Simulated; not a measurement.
ZnSe (zinc blende, space group No. 216) under volume change, r²SCAN (plane waves, PAW), scaled uniformly.

| V (Å³/atom) | E − E(relaxed) (meV/atom) | P (GPa) | gap on the k-mesh (eV) |
|---|---|---|---|
| 20.691 | 44.3 | 7.56 | 2.28 |
| 21.373 | 18.6 | 4.62 | 2.13 |
| 22.055 | 4.4 | 2.12 | 1.99 |
| 22.737 | 0.0 | 0.00 | 1.86 |
| 23.419 | (withheld) | (withheld) | (withheld) |
| 24.102 | 15.0 | -3.34 | 1.62 |
| 24.784 | (withheld) | (withheld) | (withheld) |

Task: Some entries are withheld; supply them.

Result: 
- 24.784, E − E(relaxed) (meV/atom): 32.1
- 24.784, P (GPa): -4.65
- 24.784, gap on the k-mesh (eV): 1.51
- 23.419, E − E(relaxed) (meV/atom): 3.9
- 23.419, P (GPa): -1.81
- 23.419, gap on the k-mesh (eV): 1.74

Task: What does a third-order Birch–Murnaghan fit give for V₀, B₀ and B′?

Result: V₀ = 22.74 Å³/atom, B₀ = 65.2 GPa, B′ = 4.4.

Task: How does the gap respond to pressure near equilibrium?

Result: dE_g/d ln V ≈ -4.3 eV, so dE_g/dP = −(dE_g/d ln V)/B₀ ≈ 66 meV/GPa (for the gap sampled on this mesh).

Space group F-43m (zinc blende). The r²SCAN relaxation kept the symmetry of its start; phonons on a q-mesh show no instability. Spin–orbit coupling is left out wherever it is not named.

Potentials: the earlier of the program's two PAW sets. The files were generated under PBE; for other functionals the program regenerates the frozen cores, and for LDA and PBEsol the local potential too.
